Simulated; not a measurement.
GaN:
```xyz
2
Lattice="0.0000 2.1099 2.1099 2.1099 0.0000 2.1099 2.1099 2.1099 0.0000" Properties=species:S:1:pos:R:3 pbc="T T T"
Ga     0.0000     0.0000     0.0000
N      2.1099     2.1099     2.1099
```

Relaxed with PBEsol. Special points in fractions of this cell's reciprocal vectors: Γ (0.000, 0.000, 0.000); X (0.500, 0.000, 0.500); U (0.625, 0.250, 0.625); K (0.375, 0.375, 0.750); L (0.500, 0.500, 0.500); W (0.500, 0.250, 0.750).

Question: List the band energies nearest the valence-band maximum at these points for the unnamed program at the PBEsol level (PAW).

Answer: In eV from the valence-band maximum; about four levels below and three above (degenerate sets whole), none deeper than 8.9 eV; … stands for higher levels left out; points with the same levels are listed once.

| k | below | above |
|---|---|---|
| Γ | -0.54 -0.54 -0.54 | 2.27 … |
| X | -7.24 -3.11 -3.11 | 0.54 7.65 … |
| U | -6.26 -5.83 -2.17 | 3.13 8.87 … |
| L | -8.36 -0.18 -0.18 | 4.60 … |
| W | -5.44 -5.44 -4.70 | 5.11 9.83 … |

Space group Fm-3m (rock salt). This is a known high-pressure phase of the composition, computed here at zero pressure and temperature. The cell was relaxed with PBEsol under the symmetry of its start; whether a distortion lowers the energy is not shown. Scalar-relativistic: spin–orbit coupling is off unless named, which matters more the heavier the elements.

Potentials: the earlier of the program's two PAW sets. The files were generated under PBE; for other functionals the program regenerates the frozen cores, and for LDA and PBEsol the local potential too.
